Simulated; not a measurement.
CaTiO₃ in space group Pnma (No. 62; Ca on 4c, Ti on 4b, O on 4c, O on 8d) under volume change, DFT-PBEsol with PAW potentials, shape and atoms relaxed at each volume.

```tsv
V (Å³/atom)	E − E(relaxed) (meV/atom)	P (GPa)	gap on the k-mesh (eV)
10.023	61.1	21.42	2.56
10.353	?	?	?
10.684	6.1	6.05	2.47
11.014	0.0	0.00	2.43
11.345	5.5	-5.17	2.38
11.675	?	?	?
12.005	44.5	-13.32	2.25
```

Problem. Fill in the missing entries.

Solution. 
- 11.675, E − E(relaxed) (meV/atom): 20.8
- 11.675, P (GPa): -9.57
- 11.675, gap on the k-mesh (eV): 2.33
- 10.353, E − E(relaxed) (meV/atom): 25.7
- 10.353, P (GPa): 13.13
- 10.353, gap on the k-mesh (eV): 2.52

Problem. What does a third-order Birch–Murnaghan fit give for V₀, B₀ and B′?

Solution. V₀ = 11.01 Å³/atom, B₀ = 186 GPa, B′ = 4.3.

Problem. What is the average slope of the gap against ln V over the whole range of volumes, and what does it come to per GPa if converted with B₀?

Solution. dE_g/d ln V ≈ -1.7 eV on average, so −(dE_g/d ln V)/B₀ ≈ 9 meV/GPa (for the gap sampled on this mesh). The slope is somewhat smaller right around equilibrium and steepest at the largest volumes.

The workflow started from a Materials Project entry (that database holds measured and hypothetical structures alike); the Crystallography Open Database files this formula in space group No. 62, but the cells were not matched. Its standing as an ambient phase is unchecked. The PBEsol relaxation kept the symmetry of its start; phonons on a q-mesh show no instability. The run is not spin-polarised.

Potentials: the earlier of the program's two PAW sets. The files were generated under PBE; for other functionals the program regenerates the frozen cores, and for LDA and PBEsol the local potential too.
